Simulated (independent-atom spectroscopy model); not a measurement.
# Microprobe k-ratios of Li₁₆Nb₂N₈O

Material: Li₁₆Nb₂N₈O, density 2.651 g/cm³ (from a DFT-relaxed cell). k-ratios are calculated against notional pure-element standards by Monte Carlo with 8000 tracks; absorption is included, secondary fluorescence is not, and H to Be give no line. Absorption of lines under 1 keV comes from tables that are poor there, so their k-ratios are uncertain by tens of per cent; lines near an edge of the matrix are ill-defined too.

Input settings:

```yaml
task: "epma"
elements: ["Li", "Nb", "N", "O"]
counts: [16, 2, 8, 1]
density: 2.651   # g/cm^3
beam_energy: 15.0   # keV
take_off_angle: 40   # deg
```

Beam 15 keV at normal incidence, take-off angle 40°.

| line | mass share (%) | k-ratio | k / mass fraction | escaping fraction | mean depth (nm) |
| --- | --- | --- | --- | --- | --- |
| Nb Lα | 43.7 | 0.386 | 0.88 | 0.89 | 650 |
| N Kα | 26.4 | 0.0598 | 0.23 | 0.12 | 730 |
| O Kα | 3.8 | 0.00774 | 0.21 | 0.13 | 730 |

Run: 0.63 s of CPU time on 1 thread of Intel(R) Xeon(R) Processor @ 2.60GHz (shared host), peak memory 0.87 GiB. The time includes the standards where they had not yet been cached.
